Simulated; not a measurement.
Pb₂ClO₂: what symmetry allows forces and stress to be

```yaml
crystal:
  lattice:
    - [-1.89129, 1.89129, 6.19067]
    - [1.89129, -1.89129, 6.19067]
    - [1.89129, 1.89129, -6.19067]
  atoms:
    - { symbol: Pb, position: [0.15365, 0.15365, 0.00000] }
    - { symbol: Pb, position: [0.84635, 0.84635, 0.00000] }
    - { symbol: Cl, position: [0.50000, 0.50000, 0.00000] }
    - { symbol: O, position: [0.75000, 0.25000, 0.50000] }
    - { symbol: O, position: [0.25000, 0.75000, 0.50000] }
```

These are results of DFT PBE, scalar-relativistic, plane waves, PAW, not measurements.

Cutoff 420 eV; k points 12×12×12 on the computed 5-atom cell (Γ-centred); Gaussian smearing, width 0.10 eV; no spin polarisation.

This distorted cell has space group I4/mmm, with 16 operations.

Q: Without a calculation: in which directions can each atom feel a force?

A: A force must be left unchanged by every operation that keeps its atom in place, so it lies in the space that those operations leave fixed. Atoms that the group maps onto each other feel forces of one size.
```csv
atom,site symmetry,operations at the site,equivalent to atom,allowed force (Cartesian)
Pb1,4mm,8,1,"along (0.00, 0.00, 1.00)"
Pb2,4mm,8,1,"along (0.00, 0.00, 1.00)"
Cl3,4/mmm,16,3,none
O4,-4m2,8,4,none
O5,-4m2,8,4,none
```

That leaves 1 independent force component of 15. A relaxation in this cell that keeps the symmetry moves the atoms in these directions alone.

Q: And the stress tensor?

A: It must be invariant under the point group, which leaves 2 independent components: yz, xz, xy vanish; xx = yy.

Q: Do the computed values obey this?

A: Yes. Forces (eV/Å):
```
Pb1  0.000  0.000 -1.677
Pb2  0.000  0.000  1.677
Cl3  0.000  0.000  0.000
O4   0.000  0.000  0.000
O5   0.000  0.000  0.000
```

Stress (GPa, compression positive, xx yy zz yz xz xy): 15.18 15.18 11.00 0.00 0.00 0.00. The program imposes the same operations on density, forces and stress, so this confirms the analysis and is no independent test of the calculation.

Spin–orbit coupling is left out, which can shift energies with elements as heavy as these. 

Timing: the PBE single point behind this (5 atoms in its input) took 26 s of wall time on one thread (processor not recorded). Command: `dft run input.yaml --threads 1 --pin off --max-ram 1331MiB --backend cpu --events-out ev --progress --plain --runs-dir out`. The program was a development build.
